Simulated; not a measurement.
Phonons of a relaxed structure of Pd by density-functional perturbation theory (low response-accuracy setting, no LO–TO term) at Γ and zone-boundary points with q components 0 or ½ of the primitive reciprocal vectors. The numbers are results of PBE (plane waves to 420 eV, PAW, scalar-relativistic), not measurements. Γ-centred k-mesh 20×20×20, Fermi–Dirac smearing 0.05 eV. The values are rounded to 5 cm⁻¹; in metals and narrow-gap cells they move by 10 % and more with mesh and smearing.

```yaml
crystal:
  lattice:
    - [0.00000, 1.97130, 1.97130]
    - [1.97130, 0.00000, 1.97130]
    - [1.97130, 1.97130, 0.00000]
  atoms:
    - { symbol: Pd, position: [0.50000, 0.50000, 0.50000] }
```

Space group Fm-3m (No. 225), fcc (Cu type).

```tsv
q	wavenumbers (cm⁻¹; i marks imaginary)
Γ	0 (×3)
L (½, 0, 0)	105 (×2), 215
X (½, ½, 0)	145 (×2), 210
```

**Question.** What do these wavenumbers say about the structure?

**Answer.** No instability shows at these points (nothing beyond 15i cm⁻¹, the threshold used here). Other wavevectors were not sampled, so this does not prove stability.

No spin polarisation in the result. A magnetic state may lie lower.
